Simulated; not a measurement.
Crystals of one structure type (rock salt) and one family of elements, relaxed and computed with plane-wave PAW PBEsol.

```tsv
crystal	K_Hill (GPa)	G_Hill (GPa)
NaI	17.1	?
KCl	18.5	10.0
NaBr	21.5	12.2
LiI	22.6	15.0
KF	33.2	18.1
LiCl	35.1	23.6
LiF	72.1	51.9
```

Q: Fit a straight line to ln G against ln K and predict the withheld value.

A: Least squares on the 6 shown rows: ln G = 1.17 × ln K + (-1.067), with a scatter of 8 %. For NaI this gives 9.5. The run itself gave 9.2, within the scatter.

All cells were relaxed under the symmetry of their starts (and spin orders); stability against distortions was not tested throughout. Scalar-relativistic: spin–orbit coupling is off unless named, which matters more the heavier the elements.

Potentials: the later of the program's two PAW sets.
